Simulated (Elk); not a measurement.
The cell is the one relaxed in the Materials Project (mp-972742), not relaxed further here; entries there can be hypothetical.

A run on SmBr: DFT, AM05, all-electron APW+lo, Dirac cores, scalar-relativistic bands (Elk 11.2.3 with local patches). The input:

```
tasks
  0
  110
  115
  15

xctype
  30

rgkmax
  8.0

gmaxvr
  16.0

lmaxapw
  10

lmaxo
  7

lmaxi
  3

nrmtscf
  2.0

nempty
  8

epspot
  1e-06

epsengy
  1e-05

maxscl
  120

hmaxvr
  6.0

lradstp
  4

swidth
  0.002

reducebf
  0.5

spinpol
  .true.

tforce
  .true.

sppath
  './'

avec
  6.95616564043 0.00000000000 0.00000000000
  -3.47808282021 6.02421615755 0.00000000000
  0.00000000000 0.00000000000 8.65836605507

atoms
  2
  'Sm.in'
  1
  0.000000000000 0.000000000000 0.000000000000   0.000 0.000 -0.500
  'Br.in'
  1
  0.333333333333 0.666666666667 0.500000000000   0.000 0.000 0.000

ngridk
  10 10 7
```

Sphere radii set in the species files: Sm 2.80, Br 2.40 bohr.

Messages:

```
Error(init0): requested spin-polarised run with spin-unpolarised
 exchange-correlation functional
```

**Question.** Is the run sound, and if not, why?

**Answer.** No result was made: Error(init0): requested spin-polarised run with spin-unpolarised exchange-correlation functional.

Time and hardware: the Elk run behind this (2 atoms in its input) lasted 0.02 s of wall time on one thread (processor not recorded).
